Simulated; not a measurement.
Here is the system:

W₂NCl₈:
```
CELL_PARAMETERS angstrom
      1.01529     0.12413    -6.88140
      0.77299    -6.32275     0.00000
     -6.30462     0.00000     0.00000
ATOMIC_POSITIONS crystal
  W  0.23175 0.59430 0.94729
  W  0.76825 0.40570 0.05271
  N  0.00000 0.50000 0.00000
  Cl 0.77602 0.61413 0.37396
  Cl 0.22398 0.38587 0.62604
  Cl 0.41069 0.30709 0.11170
  Cl 0.58931 0.69291 0.88830
  Cl 0.69028 0.20736 0.72518
  Cl 0.30972 0.79264 0.27482
  Cl 0.87303 0.12002 0.21697
  Cl 0.12697 0.87998 0.78303
```
The run started spin-polarised and ended ferromagnetic, with 1 μB per cell.

This is the r²SCAN+D4-relaxed structure.

All from the unnamed program at the r²SCAN+D4 level (PAW), unless another level is named. Estimate the smallest direct gap on the standard path.

0.54 eV.

What about the weight of the valence-edge state by species (Voronoi cells)?

W 55 %, Cl 39 %, N 6 %.

Predict the weight of the conduction-edge state by species (Voronoi cells).

W 58 %, Cl 36 %, N 6 %.

Space group P-1. The first step of the workflow began from a Materials Project structure, measured or hypothetical; the Crystallography Open Database copy checked does not list it. Entries of such low symmetry are often ordered models of mixed-site phases. Whether it is the stable phase at ambient conditions was not checked. Symmetry was held in the r²SCAN+D4 relaxation; whether a distortion lowers the energy is not shown. The final state is ferromagnetic, chosen from 2 collinear starts compared on coarse meshes (ties went to the first, and starts can fall back to one state), not a proven ground state. Other orbital occupations within this spin state were not tried. No Hubbard U is applied. Spin–orbit coupling is left out wherever it is not named.

Potentials: the later of the program's two PAW sets.
